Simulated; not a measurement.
LiBr:
```cif
data_BrLi
_chemical_formula_sum 'Li1 Br1'
_space_group_name_H-M_alt 'P 1'
_space_group_IT_number 1
_cell_length_a 3.87500
_cell_length_b 3.87500
_cell_length_c 3.87500
_cell_angle_alpha 60.000
_cell_angle_beta 60.000
_cell_angle_gamma 60.000
loop_
_space_group_symop_operation_xyz
  'x, y, z'
loop_
_atom_site_label
_atom_site_type_symbol
_atom_site_fract_x
_atom_site_fract_y
_atom_site_fract_z
_atom_site_occupancy
Li1 Li 0.00000 0.00000 0.00000 1
Br1 Br 0.50000 0.50000 0.50000 1
```

Relaxed with r²SCAN. Independent-particle spectrum: no excitons, no local fields, no scissors shift; 0.1 eV broadening; ε₁ of the summed bands alone.

Q: Tabulate the dielectric function from the unnamed program at the r²SCAN level (PAW).

A: 

```
E (eV)  ε₁ xx  ε₂ xx
------  -----  -----
0.0      3.37   0.00
0.4      3.37   0.00
0.8      3.39   0.00
1.2      3.41   0.00
1.6      3.44   0.00
2.0      3.49   0.00
2.4      3.54   0.00
2.8      3.62   0.00
3.2      3.71   0.00
3.6      3.81   0.00
4.0      3.95   0.00
4.4      4.13   0.00
4.8      4.35   0.00
5.2      4.65   0.00
5.6      5.10   0.00
6.0      5.86   0.27
6.4      6.57   0.63
6.8      8.37   2.32
7.2      6.36   4.47
7.6      5.86   4.27
8.0      6.74   4.88
8.4      3.46  10.20
8.8      0.53   4.52
9.2      5.76   6.23
9.6      1.21   7.59
10.0     0.23   7.41
10.4    -1.71   5.81
10.8    -1.25   4.22
11.2    -1.37   4.56
11.6    -2.21   3.57
12.0    -2.06   2.73
```

Q: From ε at 6.1 eV (xx: 5.99 + 0.38i), find n, k, the normal reflectivity and the absorption coefficient.

A: n = 2.45, k = 0.078, R = 18 %, α = 2kE/ħc = 48000 cm⁻¹.

With all bands, ε∞ without local fields is 3.40. DFPT, with local fields, gives 3.22.

Space group Fm-3m (rock salt). The cell was relaxed with r²SCAN under the symmetry of its start; phonons on a q-mesh show no instability. Spin–orbit coupling is left out wherever it is not named.

Potentials: the later of the program's two PAW sets.
